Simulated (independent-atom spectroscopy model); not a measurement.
Y₂Al₃Si₂: calculated X-ray and electron spectroscopy data

Density 3.909 g/cm³ (from a cell in the Crystallography Open Database); formula mass 315 g/mol; mass fractions Y 56.5 %, Al 25.7 %, Si 17.8 %.

**Photoelectron survey.** Simulated survey. Each area is atoms × Dirac-Hartree-Slater cross section × dipole angular factor (unpolarised light) × TPP-2M mean free path, with flat transmission and tabulated elemental binding energies, so there are no chemical shifts. The TPP-2M gap parameter is set to 0, which shortens the paths if the solid is an insulator. At this photon energy non-dipole terms are ignored and TPP-2M is extrapolated. Listed are full shells bound by more than 14 eV, with kinetic energy above 150 eV and area above 1 % of the strongest (a doublet is listed only if both partners pass the cuts on binding and kinetic energy, and then whole if its stronger partner passes 1 %); Auger lines and the 2s levels of N, O and F are left out, and shallow levels are bands in real solids.

Conditions: photon energy 9251.7 eV, 54.7° between source and analyser.

```
binding energy (eV)  assignment  relative intensity
               23.1     Y 4p3/2                 2.2
               24.4     Y 4p1/2                 1.2
               43.8        Y 4s                 3.4
              117.8       Al 2s                 3.8
              149.7       Si 2s                 3.5
              155.8     Y 3d5/2                 1.8
              157.7     Y 3d3/2                 1.3
              298.8     Y 3p3/2                17.0
              310.6     Y 3p1/2                 9.6
              392.0        Y 3s                21.2
             1559.0       Al 1s                52.7
             1839.0       Si 1s                45.7
             2080.0     Y 2p3/2                94.5
             2156.0     Y 2p1/2                53.0
             2373.0        Y 2s               100.0
```

**X-ray optical constants.** Computed refractive index n = 1 − δ + iβ (Henke tables, independent atoms, no near-edge structure). The attenuation length counts photoabsorption alone, and no critical angle is given where β exceeds 0.3 δ.

```tsv
hν (eV)	δ	β	attenuation length (μm)	critical angle (°)
82.4	1.444e-02	1.368e-02	0.0875	–
183.3	6.867e-03	9.264e-03	0.0581	–
356	3.829e-03	2.589e-03	0.107	–
676.8	1.384e-03	4.194e-04	0.348	–
1740	1.982e-04	3.439e-05	1.65	1.14
1930	1.599e-04	3.390e-05	1.51	1.02
2710	9.689e-05	2.391e-05	1.52	0.798
6403.8	1.840e-05	1.042e-06	14.8	0.348
17479.3	2.354e-06	1.266e-07	44.6	0.124
```

The total electron density is 1.08 per Å³.

**Core-loss edges.** Calculated core-loss signals from Born partial cross sections, each subshell integrated from its own tabulated edge; fine structure, white lines and giant resonances are missing. Listed are K, p, d and f edges from 35 to 3200 eV; where a pair is split by more than 0.35 of the window only the lower edge is given, and overlap of windows is ignored.

Conditions: 200 keV beam, collection semi-angle 50 mrad, window 100 eV.

```
edge (eV)  assignment  relative intensity  cross section (b)
       72     Al L2,3               100.0             139000
       99     Si L2,3                47.0              97800
      156      Y M4,5                26.0              54000
      299      Y M2,3                 3.2               6660
     1559        Al K                0.16                216
     1839        Si K               0.070                145
     2080        Y L3                0.11                236
```

**Electron-excited X-ray lines.** Line intensities are computed for a thin foil, without absorption or detector efficiency. Only a fixed set of main lines is modelled (Kα, Kβ; from Sc Lℓ, Lη, Lα, Lβ1-4,6,15, Lγ1-3; from Gd Mα and Mβ, which are rough), and Siegbahn partners within 80 eV are merged at their weighted mean. Lines under 0.5 % are left out.

Conditions: 200 keV beam, spectrum up to 40 keV.

| energy (keV) | assignment | relative intensity |
| --- | --- | --- |
| 1.487 | Al Kα1,2 | 100.0 |
| 1.554 | Al Kβ1,3 | 1.3 |
| 1.686 | Y Lℓ | 3.3 |
| 1.740 | Si Kα1,2 | 70.3 |
| 1.762 | Y Lη | 1.2 |
| 1.836 | Si Kβ1,3 | 2.0 |
| 1.922 | Y Lα1,2 | 84.7 |
| 1.996 | Y Lβ1 | 36.1 |
| 2.035 | Y Lβ6 | 0.52 |
| 2.068 | Y Lβ3,4 | 5.4 |
| 2.347 | Y Lγ2,3 | 0.74 |
| 14.933 | Y Kα1,2 | 47.2 |
| 16.734 | Y Kβ1,3 | 7.6 |
| 17.013 | Y Kβ2 | 1.0 |
